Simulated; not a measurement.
2 cells of NaCI

Method: PBE, scalar-relativistic, point nuclei, basis target 0.25 meV an atom; all-electron full-potential LAPW. With so few k-points the values aren't converged over the zone. Atoms are numbered as listed.

Cell A: NaCI in a generated model structure, strained or displaced out of its symmetry, 26.99 Å³ an atom. Sampling: 2×2×2 (shift 0.5, 0.5, 0.5) k-points, Fermi–Dirac smearing of 0.15 eV. No spin polarisation.

```xyz
3
Lattice="-2.2230 4.3504 -0.4803 -4.7511 0.3300 0.4840 -2.0720 2.3695 3.8985" Properties=species:S:1:pos:R:3 pbc="T T T"
Na   -4.2696    2.4309    1.3448
I    -5.9040    4.0297    2.2545
C   -10.8926    7.4707    4.2436
```

Cell B: NaCI in a generated model structure, strained or displaced out of its symmetry, 23.69 Å³ an atom. Sampling: 2×2×2 (shift 0.5, 0.5, 0.5) k-points, Fermi–Dirac smearing of 0.15 eV. No spin polarisation.

```
Na I C
1.0
     3.93378    2.42524   -0.37560
     4.46081   -2.02463   -0.38316
     2.18898    0.45689   -3.98539
Na I C
1 1 1
Cartesian
  5.2459 2.8053 -2.6785
  7.7106 3.0762 -3.7222
  13.2426 2.9704 -6.1972
```

Problem. Order the cells by pressure, lowest first, and give each cell's largest force.

Solution. A: 2.32 GPa, 2.66 eV/Å; B: 4.73 GPa, 1.26 eV/Å.

In full, cell A:

Forces in eV/Å:
```
Na1  1.745 -1.748 -0.980
I2  -1.028  1.472  0.936
C3  -0.717  0.276  0.044
```

Stress tensor (GPa, compression positive), pressure 2.32 GPa:
```
 0.87 -4.01 -3.48
-4.01  5.52  4.43
-3.48  4.43  0.56
```

In full, cell B:

```
atom  Fx (eV/Å)  Fy (eV/Å)  Fz (eV/Å)
 Na1     -0.778      0.232      0.225
  I2     -0.189     -0.171      0.585
  C3      0.967     -0.061     -0.810
```

Stress tensor (GPa, compression positive), pressure 4.73 GPa:
```
 7.35  6.70  4.29
 6.70  4.90 -1.67
 4.29 -1.67  1.93
```

Of two timed runs behind this (PBE single point; inputs of 3 atoms), the shorter needed 4 s of wall time and the longer 9 s, on one thread (processor not recorded). Launch command: `dft run in.yaml --backend cpu --pin off --plain --threads 1 --events-out e.ndjson --runs-dir o`. The hosts were shared with other jobs. The program was a development build.
